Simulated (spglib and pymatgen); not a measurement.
# SiRh structure problem

```yaml
crystal:
  lattice:
    - [5.54853, 0.00000, 0.00000]
    - [0.00000, 3.08801, 0.00000]
    - [0.00000, 0.00000, 6.38820]
  atoms:
    - { symbol: Si, position: [0.18388, 0.25000, 0.44357] }
    - { symbol: Si, position: [0.81612, 0.75000, 0.55643] }
    - { symbol: Si, position: [0.31612, 0.75000, 0.94357] }
    - { symbol: Si, position: [0.68388, 0.25000, 0.05643] }
    - { symbol: Rh, position: [0.00210, 0.25000, 0.79725] }
    - { symbol: Rh, position: [0.99790, 0.75000, 0.20275] }
    - { symbol: Rh, position: [0.49790, 0.75000, 0.29725] }
    - { symbol: Rh, position: [0.50210, 0.25000, 0.70275] }
```

### Question
Convert this structure to an XYZ file.

### Answer

```xyz
8
Lattice="5.5485 0.0000 0.0000 0.0000 3.0880 0.0000 0.0000 0.0000 6.3882" Properties=species:S:1:pos:R:3 pbc="T T T"
Si     1.0203     0.7720     2.8336
Si     4.5283     2.3160     3.5546
Si     1.7540     2.3160     6.0277
Si     3.7945     0.7720     0.3605
Rh     0.0117     0.7720     5.0930
Rh     5.5369     2.3160     1.2952
Rh     2.7626     2.3160     1.8989
Rh     2.7859     0.7720     4.4893
```

Coordinates from mp-818 of the Materials Project (computed, not measured). Worked out with spglib and pymatgen to 0.01 Å.
